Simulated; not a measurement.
**Relaxing AlGaSi**

Level of theory: DFT r2SCAN, scalar-relativistic, plane waves, PAW. Settings: 500 eV cutoff, 10×10×6 k-mesh, Gaussian smearing of 0.10 eV, no spin polarisation.

What was changed in YAlSi: Y → Ga on all its sites, cell and atoms relaxed.

Command:

```bash
dft run input.yaml --threads 1 --pin off --max-ram 2560MiB --backend cpu --events-out ev --progress --plain --runs-dir out
```

Input:

```yaml
crystal:
  lattice:
    - [1.8544574537, -4.7479457463, 0.0]
    - [1.8544574537, 4.7479457463, 0.0]
    - [0.0, 0.0, 5.6494131595]
  atoms:
    - { symbol: Ga, position: [0.6676998176, 0.3323001824, 0.75] }
    - { symbol: Ga, position: [0.3323001824, 0.6676998176, 0.25] }
    - { symbol: Al, position: [0.0, 0.0, 0.5] }
    - { symbol: Al, position: [0.0, 0.0, 0.0] }
    - { symbol: Si, position: [0.3612950804, 0.6387049196, 0.75] }
    - { symbol: Si, position: [0.6387049196, 0.3612950804, 0.25] }
basis:
  ecutwfc: 500
kpoints:
  mp_grid: { grid: [10, 10, 6] }
hamiltonian:
  xc: r2scan
scf:
  occupations: { method: gaussian, width: 0.1 }
output:
  forces: true
  stress: true
  eigenvalues: true
relax:
  adjacent_minimum: "off"
  f_tol: 0.01
  max_steps: 60
  cell: { stress_tol: 0.1 }
```

F is the free energy. Steps run on the plane waves of an earlier cell, but the last one, and at times one on the way, on a freshly chosen basis, so a repeated geometry can differ a little in energy.

At step 5 the energy rises: a step can overshoot before the optimiser corrects it.

Steps:

```csv
step,F − F(1) (eV),largest force component (eV/Å),V (Å³/atom),P (GPa)
1,0.0000,0.055,16.581,0.05
2,-0.0425,0.030,16.604,0.06
3,-0.0500,0.015,16.647,0.01
4,-0.0719,0.195,16.749,-0.03
5,-0.0288,0.236,16.593,0.91
6,-0.0679,0.138,16.589,0.47
7,-0.0828,0.024,16.713,-0.08
8,-0.0824,0.019,16.707,-0.01
9,-0.0833,0.006,16.697,0.03
10,-0.0840,0.006,16.697,0.04
```

Relaxed structure:

```xyz
6
Lattice="1.7878 -5.2300 0.0000 1.7878 5.2300 0.0000 0.0000 0.0000 5.3574" Properties=species:S:1:pos:R:3 pbc="T T T"
Ga    1.7878   -1.8250    4.0181
Ga    1.7878    1.8250    1.3394
Al    0.0000    0.0000    2.6787
Al    0.0000    0.0000    0.0000
Si    1.7878    1.4697    4.0181
Si    1.7878   -1.4697    1.3394
```

Symmetry: Cmcm, No. 63, orthorhombic system. The conventional cell has a = 3.576 Å, b = 10.460 Å, c = 5.357 Å, α = 90.00°, β = 90.00°, γ = 90.00°. Around Ga (site symmetry m2m) lie 4 Si at 2.63 to 2.70 Å and 4 Al at 2.88 Å. Al (site symmetry 2/m) is surrounded by 4 Si at 2.67 Å and 2 Al at 2.68 Å and 4 Ga at 2.88 Å. Si (site symmetry m2m) is surrounded by 4 Ga at 2.63 to 2.70 Å and 4 Al at 2.67 Å.

The run converged. Time: 8.2 min on 1 thread of Arm Neoverse V1, on a shared host, peak memory 0.94 GiB.